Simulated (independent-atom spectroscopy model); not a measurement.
# NaMgSO₄F: neutron scattering length density

Material: NaMgSO₄F, density 2.805 g/cm³ (from a DFT-relaxed cell). Calculated from tabulated bound coherent scattering lengths (real part) and cross sections, with absorption scaled as 1/v; nuclear scattering only.

Wavelength 1.54 Å.

| Item | Value |
| --- | --- |
| Scattering length density | 4.24 × 10⁻⁶ Å⁻² |
| Critical q | 0.0146 Å⁻¹ |
| Absorption coefficient | 0.0101 cm⁻¹ |
| Incoherent coefficient | 0.0178 cm⁻¹ |
| N × coherent cross section (no crystal structure) | 0.284 cm⁻¹ |
| 1/e length, absorption and incoherent | 359 mm |
| X-ray scattering length density at Cu Kα (rₑNΣf₁, Henke) | 23.7 × 10⁻⁶ Å⁻² |
